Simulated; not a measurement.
Geometry optimisation: input, command and trajectory.

```yaml
crystal:
  lattice:
    - [1.7454370827, 1.0077285695, 4.7552162247]
    - [-1.7454370827, 1.0077285695, 4.7552162247]
    - [0.0, -2.015457139, 4.7552162247]
  atoms:
    - { symbol: Cd, position: [0.2479908369, 0.2479908369, 0.2479908369] }
    - { symbol: Cd, position: [0.7520091631, 0.7520091631, 0.7520091631] }
    - { symbol: "N", position: [0.0, 0.0, 0.0] }
basis:
  ecutwfc: 500
kpoints:
  mp_grid: { grid: [12, 12, 12] }
hamiltonian:
  xc: r2scan
scf:
  occupations: { method: gaussian, width: 0.1 }
output:
  forces: true
  stress: true
  eigenvalues: true
relax:
  adjacent_minimum: "off"
  f_tol: 0.01
  max_steps: 60
  cell: { stress_tol: 0.1 }
```

```bash
dft run input.yaml --threads 1 --pin off --max-ram 2560MiB --backend cpu --events-out ev --progress --plain --runs-dir out
```

These are results of DFT r2SCAN, scalar-relativistic, plane waves, PAW, not measurements.

Of 5 frames 4 are shown, positions in Å and forces in eV/Å; the SCF threshold varies from step to step. Steps run on the plane waves of an earlier cell, with a Pulay correction in the pressure. The basis is chosen afresh for the last frame, the zero of the energies, and at times for earlier ones too; energy and pressure can step there, also at an unchanged geometry. Where two frames share a geometry here, they differ by under 2 meV/atom and 0.3 GPa.

```xyz
3
Lattice="1.7454 1.0077 4.7552 -1.7454 1.0077 4.7552 0.0000 -2.0155 4.7552" Properties=species:S:1:pos:R:3:forces:R:3 pbc="T T T" step=1 free_energy_over_end_meV_per_atom=0.61 pressure_GPa=-0.53
Cd    0.0000    0.0000    3.5377    0.0000    0.0000    0.0170
Cd    0.0000    0.0000   10.7279    0.0000    0.0000   -0.0170
N     0.0000    0.0000    0.0000    0.0000    0.0000    0.0000
3
Lattice="1.7340 1.0011 4.7772 -1.7340 1.0011 4.7772 0.0000 -2.0022 4.7772" Properties=species:S:1:pos:R:3:forces:R:3 pbc="T T T" step=2 free_energy_over_end_meV_per_atom=0.03 pressure_GPa=0.09
Cd    0.0000    0.0000    3.5495    0.0000    0.0000    0.0346
Cd    0.0000    0.0000   10.7821    0.0000    0.0000   -0.0346
N     0.0000    0.0000    0.0000    0.0000    0.0000    0.0000
3
Lattice="1.7332 1.0007 4.7942 -1.7332 1.0007 4.7942 0.0000 -2.0014 4.7942" Properties=species:S:1:pos:R:3:forces:R:3 pbc="T T T" step=3 free_energy_over_end_meV_per_atom=-0.04 pressure_GPa=0.07
Cd    0.0000    0.0000    3.5682    0.0000    0.0000   -0.0107
Cd    0.0000    0.0000   10.8144    0.0000    0.0000    0.0107
N     0.0000    0.0000    0.0000    0.0000    0.0000    0.0000
3
Lattice="1.7334 1.0008 4.7958 -1.7334 1.0008 4.7958 0.0000 -2.0015 4.7958" Properties=species:S:1:pos:R:3:forces:R:3 pbc="T T T" step=5 free_energy_over_end_meV_per_atom=0.00 pressure_GPa=-0.02
Cd    0.0000    0.0000    3.5687    0.0000    0.0000    0.0018
Cd    0.0000    0.0000   10.8188    0.0000    0.0000   -0.0018
N     0.0000    0.0000    0.0000    0.0000    0.0000    0.0000
```

Time: 120 s on 1 thread of Arm Neoverse V2, on a shared host, peak memory 0.64 GiB.

